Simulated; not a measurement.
An unnamed-code run. Input:

Unnamed-code input:
```yaml
crystal:
  lattice:
    - [2.8225225883, 0.0, 0.0]
    - [-1.4112612941, 2.4443762642, 0.0]
    - [0.0, 0.0, 4.60918]
  atoms:
    - { symbol: W, position: [0.3333333333, 0.6666666667, 0.75] }
    - { symbol: W, position: [0.6666666667, 0.3333333333, 0.25] }
kpoints:
  mp_grid: { grid: [13, 13, 7] }
hamiltonian:
  xc: r2scan
  pseudopotentials: { kind: paw }
scf:
  occupations: { method: gaussian, width: 0.1 }
relax:
  f_tol: 0.02
  max_steps: 150
  cell: {}
output: { eigenvalues: true }
```

Output (shortened):

```
Relaxation: its limit of steps is 150 (relax.max_steps)
Pseudopotentials: kind: paw
Pseudopotential: W, paw, valence charge 14
Functional definition: r2SCAN
Crystal: 2 atoms, lattice volume = 31.800 Å³
Basis set: ecut = 500 eV, 785 PW (Γ), exchange–correlation on 96×96×144 points (64 copies of the dense FFT grid, shifted against one another)
Bands: 18, of which v1, the nominal top of the filled ones, is band 14 counted from 1 (13 counted from 0)
Symmetry: 24 space group operations
Space group: P63/mmc (ITA 194), of the structure as read, at distance tolerance 3.2e-5 Å
k-points: 84 of 1183
PAW frozen core: W, regenerated for the run's functional
Initial wavefunctions: pseudopotential atomic-orbital guess
Eigensolver: davidson
Functional: x = r2scan, c = r2scan; τ floored in thin density (d = 2e-4 eV/Å³)
all-band conjugate gradients solve this SCF's bands
SCF 1 converged in 6 iterations: F = -20793.265628 eV  dr2 = 3.39e-9
relax step   1: F+E_penalty+E_count = -20793.26562817 eV  Δ(F+E_penalty+E_count) = +0.000e0 eV  max|allowed force component| = 1.503e-17 eV/Å  Δτ_max = 0.0000 Å  P = +5.048 GPa  Ω = 31.800 Å³  (6 SCF iters, dr2 threshold 1.00e-7 eV, accepted)
density extrapolation: transplant  |δρ|_rms = 4.076e-2 e/Å³  SAD shift = 6.192e-2 e/Å³
Crystal: 2 atoms, lattice volume = 32.929 Å³
Basis set: ecut = 500 eV, 845 PW (Γ), exchange–correlation on 96×96×144 points (64 copies of the dense FFT grid, shifted against one another)
Initial density: handed on by an earlier stage of this run
Initial wavefunctions: those handed on with the density
SCF 2 converged in 7 iterations: F = -20793.407823 eV  dr2 = 7.45e-8
relax step   2: F+E_penalty+E_count = -20793.40782328 eV  Δ(F+E_penalty+E_count) = -1.422e-1 eV  max|allowed force component| = 4.163e-17 eV/Å  Δτ_max = 0.0000 Å  P = -4.110 GPa  Ω = 32.929 Å³  energy of the carried Pulay correction = -5.866e-4 eV  (7 SCF …
density extrapolation: transplant  |δρ|_rms = 4.582e-2 e/Å³  SAD shift = 6.275e-2 e/Å³
Crystal: 2 atoms, lattice volume = 32.809 Å³
Basis set: ecut = 500 eV, 823 PW (Γ), exchange–correlation on 96×96×144 points (64 copies of the dense FFT grid, shifted against one another)
the search or the solves at the SCF's close seem to have found levels that the self-consistency loop had missed (the run counts 1) …
SCF 3 converged in 6 iterations: F = -20793.440028 eV  dr2 = 1.77e-7
relax step   3: F+E_penalty+E_count = -20793.44002757 eV  Δ(F+E_penalty+E_count) = -3.220e-2 eV  max|allowed force component| = 7.401e-17 eV/Å  Δτ_max = 0.0000 Å  P = -0.457 GPa  Ω = 32.809 Å³  energy of the carried Pulay correction = -5.165e-4 eV  (6 SCF …
density extrapolation: transplant  |δρ|_rms = 5.022e-2 e/Å³  SAD shift = 2.826e-2 e/Å³
Crystal: 2 atoms, lattice volume = 32.681 Å³
Basis set: ecut = 500 eV, 835 PW (Γ), exchange–correlation on 96×96×144 points (64 copies of the dense FFT grid, shifted against one another)
SCF 4 converged in 6 iterations: F = -20793.462418 eV  dr2 = 2.49e-8
relax step   4: F+E_penalty+E_count = -20793.46241824 eV  Δ(F+E_penalty+E_count) = -2.239e-2 eV  max|allowed force component| = 9.252e-18 eV/Å  Δτ_max = 0.0000 Å  P = -0.893 GPa  Ω = 32.681 Å³  energy of the carried Pulay correction = -4.539e-4 eV  (6 SCF …
density extrapolation: transplant  |δρ|_rms = 4.850e-2 e/Å³  SAD shift = 4.697e-3 e/Å³
Crystal: 2 atoms, lattice volume = 32.593 Å³
SCF 5 converged in 4 iterations: F = -20793.463120 eV  dr2 = 1.20e-7
relax step   5: F+E_penalty+E_count = -20793.46312025 eV  Δ(F+E_penalty+E_count) = -7.020e-4 eV  max|allowed force component| = 8.327e-17 eV/Å  Δτ_max = 0.0000 Å  P = +0.067 GPa  Ω = 32.593 Å³  energy of the carried Pulay correction = -4.074e-4 eV  (4 SCF …
density extrapolation: transplant  |δρ|_rms = 4.875e-2 e/Å³  SAD shift = 3.259e-4 e/Å³
Crystal: 2 atoms, lattice volume = 32.599 Å³
SCF 6 converged in 3 iterations: F = -20793.463121 eV  dr2 = 1.37e-8
relax step   6: F+E_penalty+E_count = -20793.46312132 eV  Δ(F+E_penalty+E_count) = -1.072e-6 eV  max|allowed force component| = 1.087e-16 eV/Å  Δτ_max = 0.0000 Å  P = +0.002 GPa  Ω = 32.599 Å³  energy of the carried Pulay correction = -4.105e-4 eV  (3 SCF …
Crystal: 2 atoms, lattice volume = 32.599 Å³
Basis set: ecut = 500 eV, 823 PW (Γ), exchange–correlation on 96×96×160 points (64 copies of the dense FFT grid, shifted against one another)
Initial wavefunctions: pseudopotential atomic-orbital guess (no wavefunctions were taken with the density)
SCF 7 converged in 5 iterations: F = -20793.463962 eV  dr2 = 1.39e-11
relax step   7: F+E_penalty+E_count = -20793.46396224 eV  Δ(F+E_penalty+E_count) = -8.409e-4 eV  max|allowed force component| = 8.558e-17 eV/Å  Δτ_max = 0.0000 Å  P = +0.018 GPa  Ω = 32.599 Å³  stress off target by 5.23e-2 GPa  SCF on the basis re-selected at …
density extrapolation: transplant  |δρ|_rms = 4.875e-2 e/Å³  SAD shift = 1.625e-4 e/Å³
Crystal: 2 atoms, lattice volume = 32.602 Å³
SCF 8 converged in 3 iterations: F = -20793.463961 eV  dr2 = 6.51e-9
relax step   8: F+E_penalty+E_count = -20793.46396103 eV  Δ(F+E_penalty+E_count) = +1.202e-6 eV  max|allowed force component| = 1.041e-16 eV/Å  Δτ_max = 0.0000 Å  P = -0.003 GPa  Ω = 32.602 Å³  energy of the carried Pulay correction = -1.807e-6 eV  (3 SCF …
Crystal: 2 atoms, lattice volume = 32.602 Å³
SCF 9 converged in 4 iterations: F = -20793.463962 eV  dr2 = 5.47e-12
relax step   9: F+E_penalty+E_count = -20793.46396157 eV  Δ(F+E_penalty+E_count) = -5.373e-7 eV  max|allowed force component| = 8.789e-17 eV/Å  Δτ_max = 0.0000 Å  P = -0.003 GPa  Ω = 32.602 Å³  stress off target by 5.71e-3 GPa  SCF on the basis re-selected at …
SCF converged after 4 iterations
Stability not checked: this state was not tested for a lower state beside it, because too few of the mixer's solves of this state at the end of the SCF gave a …
Free energy (F): -20793.463962 eV
Harris-Foulkes:  -20793.463962 eV  (|F-HF|=3.64e-12)
Internal energy: -20793.457717 eV  (E = F + TS)
E sigma→0 (E₀):  -20793.460839 eV
Entropy (-TS):   -0.006244 eV (-3.122 meV/atom)
Fermi energy:    21.422882 eV
--- Per-component energies (eV) ---
  E_band       = -208.573867
  E_kinetic    = 900.595529
  E_local      = -1250.104527  (includes V_loc(G=0)·N_el)
  E_nonlocal   = 3.012916
  E_hartree    = 448.164812
  E_xc         = -497.365894
  E_vxc        = -518.947389  (∫ρ·V_xc dr)
  E_paw        = -17186.348480  (= ΣΔE_a)
  E_vpaw       = -266.355533  (= ΣTr[D̂ρ^β])
  E_aug_tail   = -0.000104  (compensation charges beyond the density's cutoff)
  E_vtau       = 26.895545  (kinetic-family band-sum trace: ∫τ·v_τ [+ j·A + Jᵃ·Aᵃ] dr)
  E_ewald      = -3210.236071
  E_core_change = -1.175898  (= ΣΔE_core)
  E_smearing   = -0.006244  (= −TS)
  E_closure    = 0.000000  (closes the sum)
  Σ components = -20793.463962   (vs F -20793.463962, Δ=0.00e0)
--- Forces (eV/Å), atoms counted from 1 ---
  atom   1  W      0.00000000     0.00000000     0.00000000
  atom   2  W      0.00000000     0.00000000     0.00000000
  max |Σ_I F_I| component: 9.25e-18 eV/Å
--- Stress (GPa, compression-positive) ---
       -0.001100       0.000000       0.000000
        0.000000      -0.001100       0.000000
        0.000000       0.000000      -0.005711
  P = ⅓ Tr σ = -0.0026 GPa (-0.026 kbar)
  The stress holds the Pulay correction. Without it, at fixed plane waves, as pw.x and ABINIT print it: P = -0.0903 GPa
  The stress includes an estimate of the error left by incomplete SCF convergence (largest component 0.0002 GPa).
--- Band table (eV; the first three rows and the last of 84) ---
  k-point 0: bands = ["-54.2101", "-54.1319", "-18.3610", "-17.3892", "-17.1461", "-17.1461", "-17.0526", "-17.0526", "11.8195", "15.1198", "19.4485", "20.8182", "20.9792", "20.9792", "21.5551", "21.5551", "23.7351", "23.7351"]
  k-point 1: bands = ["-54.2062", "-54.1358", "-18.3155", "-17.4401", "-17.1415", "-17.1415", "-17.0572", "-17.0572", "12.0205", "15.0610", "19.3639", "20.4138", "20.9580", "20.9580", "21.4836", "21.4836", "23.9123", "23.9123"]
  k-point 2: bands = ["-54.1954", "-54.1467", "-18.1866", "-17.5812", "-17.1286", "-17.1286", "-17.0703", "-17.0703", "12.5872", "14.8097", "19.1633", "19.6246", "20.9380", "20.9380", "21.3098", "21.3098", "24.3694", "24.3694"]
  k-point 83: bands = ["-54.0361", "-54.0345", "-18.1716", "-18.1661", "-17.9613", "-17.9216", "-17.5424", "-17.5256", "17.5642", "17.6314", "18.5585", "18.6350", "19.7802", "19.9499", "21.8795", "22.3948", "25.7480", "26.1045"]
  band table: 18 of 18 bands, residual norms ≤ 1.0e-3 eV
--- Relaxed structure (7 steps of the walk, 7 accepted, 2 SCFs on fresh bases) ---
  F+E_penalty+E_count = -20793.46396157 eV   max|allowed force component| = 8.789e-17 eV/Å   (the final SCF, on the basis selected at the relaxed cell)
to start a new deck from the relaxed geometry:
  cell:  # Å, volume = 32.6017 Å³
    - [2.7554103584487697, -2.8181048185739165e-11, 0.0]
    - [-1.3777051791999793, 2.3862553682815113, 0.0]
    - [0.0, 0.0, 4.958341507145603]
  atoms:
    - { symbol: W, position: [0.3333333333333333, 0.6666666666666666, 0.7499999999999999] }
    - { symbol: W, position: [0.6666666666666667, 0.3333333333333333, 0.25] }
```

Cost: very roughly 40 core-seconds on shared cores.

Space group P6_3/mmc (hcp (Mg type)). The start of the workflow was typed in or built on a structure type; the Crystallography Open Database copy checked does not list it. It is not the phase usual at ambient conditions (space group No. 229). Symmetry was held in the r²SCAN relaxation; its stability against distortions is not shown here. The run is not spin-polarised. Spin–orbit coupling is left out wherever it is not named.

Potentials: the later of the program's two PAW sets.

The unnamed code is a plane-wave DFT program.
